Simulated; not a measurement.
Data:

CaCl2:
```cif
data_Ca2Cl4
_chemical_formula_sum 'Ca2 Cl4'
_space_group_name_H-M_alt 'P 1'
_space_group_IT_number 1
_cell_length_a 6.40366
_cell_length_b 6.40366
_cell_length_c 4.16587
_cell_angle_alpha 90.000
_cell_angle_beta 90.000
_cell_angle_gamma 90.000
loop_
_space_group_symop_operation_xyz
  'x, y, z'
loop_
_atom_site_label
_atom_site_type_symbol
_atom_site_fract_x
_atom_site_fract_y
_atom_site_fract_z
_atom_site_occupancy
Ca1 Ca 0.50000 0.50000 0.50000 1
Ca2 Ca 0.00000 0.00000 0.00000 1
Cl1 Cl 0.69704 0.69704 0.00000 1
Cl2 Cl 0.30296 0.30296 0.00000 1
Cl3 Cl 0.80296 0.19704 0.50000 1
Cl4 Cl 0.19704 0.80296 0.50000 1
```

This is the r²SCAN-relaxed structure.

### Question
All from the unnamed program at the r²SCAN level (PAW), unless another level is named. Predict the HSE06 gap on the r²SCAN cell.

### Answer
6.90 eV.

### Question
And the formation energy from the elements (no fitted shifts)?

### Answer
-2667 meV/atom.

### Question
And the valence-band maximum?

### Answer
at Γ.

Space group P4_2/mnm (rutile). The first step of the workflow began from a Materials Project structure, measured or hypothetical; the Crystallography Open Database copy checked does not list it. COD files the formula under space group No. 58. Whether it is the stable phase at ambient conditions was not checked. Symmetry was held in the r²SCAN relaxation; its stability against distortions is not shown here. The references are the lowest solids computed at this level, not always the standard phases (solids in place of the gases).

Potentials: the later of the program's two PAW sets.
